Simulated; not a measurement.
AgI:
```cif
data_Ag2I2
_chemical_formula_sum 'Ag2 I2'
_space_group_name_H-M_alt 'P 1'
_space_group_IT_number 1
_cell_length_a 4.56036
_cell_length_b 4.56036
_cell_length_c 7.45149
_cell_angle_alpha 90.000
_cell_angle_beta 90.000
_cell_angle_gamma 120.000
loop_
_space_group_symop_operation_xyz
  'x, y, z'
loop_
_atom_site_label
_atom_site_type_symbol
_atom_site_fract_x
_atom_site_fract_y
_atom_site_fract_z
_atom_site_occupancy
Ag1 Ag 0.33333 0.66667 0.00240 1
Ag2 Ag 0.66667 0.33333 0.50240 1
I1 I 0.33333 0.66667 0.37750 1
I2 I 0.66667 0.33333 0.87750 1
```

Relaxed with PBEsol.

Q: Give the optical modes at the zone centre with their infrared activity from DFPT, PBEsol (plane waves, PAW).

A: Transverse frequencies, without the LO–TO term; a row sums one degenerate level.

```tsv
ω (cm⁻¹)	degeneracy	IR ((D/Å)²/amu)	activity	symmetry
20	2	0.00	IR-inactive	E2
78	1	0.00	IR-inactive	B1
107	1	1.15	IR	A1
108	2	2.14	IR	E1
113	2	0.00	IR-inactive	E2
124	1	0.00	IR-inactive	B1
```

Q: How high does the top mode go among those that the LO–TO term moves?

A: 122 cm⁻¹ for q along x, 122 cm⁻¹ for q along y, 121 cm⁻¹ for q along z.

Space group P6_3mc (wurtzite). The PBEsol relaxation kept the symmetry of its start. No spin polarisation was allowed. Spin–orbit coupling is left out wherever it is not named.

Potentials: the earlier of the program's two PAW sets. The files were generated under PBE; for other functionals the program regenerates the frozen cores, and for LDA and PBEsol the local potential too.
